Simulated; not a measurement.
Mg2P2O7 in space group C2/m (No. 12; Pearson symbol mS22) at seven volumes, r²SCAN in a plane-wave PAW code, shape and atoms relaxed at each. One row is withheld.

```json
[
 {"V (Å³/atom)": "9.703", "P (GPa)": "15.03", "gap on the k-mesh (eV)": "7.00"},
 {"V (Å³/atom)": "10.023", "P (GPa)": "9.18", "gap on the k-mesh (eV)": "6.78"},
 {"V (Å³/atom)": "10.342", "P (GPa)": "4.21", "gap on the k-mesh (eV)": "6.56"},
 {"V (Å³/atom)": "10.662", "P (GPa)": "0.00", "gap on the k-mesh (eV)": "6.33"},
 {"V (Å³/atom)": "10.982", "P (GPa)": "-3.51", "gap on the k-mesh (eV)": "6.11"},
 {"V (Å³/atom)": "11.302", "P (GPa)": "-6.40", "gap on the k-mesh (eV)": "5.89"},
 {"V (Å³/atom)": "11.622", "P (GPa)": "?", "gap on the k-mesh (eV)": "?"}
]
```

Q: Fit the shown pressures and predict the withheld one.

A: Third-order Birch–Murnaghan: P = (3/2)B₀(x^(7/2) − x^(5/2))[1 + (3/4)(B′ − 4)(x − 1)] with x = (V₀/V)^(2/3). Least squares on the six rows gives V₀ = 10.664 Å³/atom, B₀ = 127.1 GPa, B′ = 4.77. At V = 11.622, x = 0.9443 and P = -8.91 GPa. The run itself gave -8.69 GPa.

Q: Do the same for the gap.

A: A parabola in y = ln(V/V₀) gives E_g = 6.33 + (-7.4)y + (-4)y² eV; at y = 0.0860 that is 5.67 eV. The run gave 5.68 eV.

The first step of the workflow began from a Materials Project structure, measured or hypothetical; the Crystallography Open Database files this formula in space group No. 12, but the cells were not matched. Its standing as an ambient phase is unchecked. The r²SCAN relaxation kept the symmetry of its start; whether a distortion lowers the energy is not shown.

Potentials: the later of the program's two PAW sets.
